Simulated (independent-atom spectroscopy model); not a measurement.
X-ray reflectivity of WSe₂ / ZnSe / Rh / Be / GaAs

Calculated: specular X-ray reflectivity by Parratt recursion with Névot-Croce roughness and Henke factors; no beam divergence or background; θ is the grazing angle of incidence, not 2θ. Photon energy 8047.8 eV; layers from the top.

| layer | density (g/cm³) | thickness (nm) | roughness of its top (nm) |
| --- | --- | --- | --- |
| WSe₂ | 9 | 50.1 | 0.77 |
| ZnSe | 4.97 | 6.2 | 0.69 |
| Rh | 10.57 | 3.17 | 0.31 |
| Be | 1.77 | 40.4 | 0.61 |
| GaAs | 5.32 | substrate | 0.96 |

(θ (°), log₁₀ R): (0.060, -0.01), (0.070, -0.01), (0.080, -0.01), (0.090, -0.01), (0.100, -0.01), (0.110, -0.02), (0.120, -0.02), (0.130, -0.02), (0.140, -0.02), (0.150, -0.02), (0.160, -0.02), (0.170, -0.03), (0.180, -0.03), (0.190, -0.03), (0.200, -0.03), (0.210, -0.04), (0.220, -0.04), (0.230, -0.04), (0.240, -0.04), (0.250, -0.05), (0.260, -0.05), (0.270, -0.05), (0.280, -0.06), (0.290, -0.06), (0.300, -0.07), (0.310, -0.07), (0.320, -0.08), (0.330, -0.09), (0.340, -0.10), (0.350, -0.11), (0.360, -0.13), (0.370, -0.17), (0.380, -0.23), (0.390, -0.35), (0.400, -0.51), (0.410, -0.60), (0.420, -0.69), (0.430, -1.03), (0.440, -0.97), (0.450, -0.78), (0.460, -0.96), (0.470, -1.56), (0.480, -1.49), (0.490, -1.11), (0.500, -0.99), (0.510, -1.12), (0.520, -1.74), (0.530, -2.31), (0.540, -1.28), (0.550, -1.08)

The reflectivity stays below one half from 0.39° on. Away from its ends the grid shows 3 minima deeper than 0.02 in log₁₀ R, and log₁₀ R is -1.1 at 0.55°.
